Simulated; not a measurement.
Quadrupolar parameters in SnO

The cell is a refined structure from the COD whose atoms were relaxed with PBE, the cell held.

```xyz
4
Lattice="3.7986 0.0000 0.0000 0.0000 3.7986 0.0000 0.0000 0.0000 4.8408" Properties=species:S:1:pos:R:3 pbc="T T T"
Sn    1.8993    0.0000    1.1728
Sn    0.0000    1.8993    3.6680
O     0.0000    0.0000    0.0000
O     1.8993    1.8993    0.0000
```

Sites (sets of like atoms) are named by element and the number of their first atom in this list.

The numbers come from a DFT calculation (PBEsol, plane waves and PAW, scalar-relativistic, 420 eV cutoff, Γ-centred 12×12×10 k-points, Fermi–Dirac smearing 0.05 eV).

V_zz is the principal component of the electric field gradient with the largest magnitude, η = (V_xx − V_yy)/V_zz and C_Q = eQV_zz/h.

17O: I = 5/2, Q = -25.58 mb. Nuclear quadrupole moments: year-2017 set (Pyykkö).

```
site  atoms (order as listed)     first shell  V_xx, V_yy, V_zz (10²¹ V/m²)     η  C_Q (MHz)
  Sn                     1, 2   4 O at 2.23 Å            8.60, 8.60, -17.20  0.00          –
   O                     3, 4  4 Sn at 2.23 Å            -0.33, -0.33, 0.66  0.00     -0.409
```

An axis of threefold or higher order runs through Sn and O, so V_zz lies along it and η is zero.

Sn has no stable isotope with a ground-state quadrupole moment in the table, so no C_Q is given.

The largest force is 0.3 eV/Å, so the atoms aren't at the calculated equilibrium and relaxing them would move these values. With no gap above 0.1 eV, as in a metal, the gradients can converge slowly in k. Without spin–orbit coupling (the program notes it for Sn) the gradients can shift by some per cent, and by up to a factor of two, as the program warns. Semilocal functionals make gaps too small and can close them, so the real compound need not be a metal.

The run took 11 s of wall time (11 s of CPU time) and 0.56 GiB at its peak, on 1 thread of Intel Xeon 6975P-C (Granite Rapids) (x86_64; 16 cores open to the job, memory cap 3.0 GiB, no GPU), a shared host with a load of 0.6 a core.
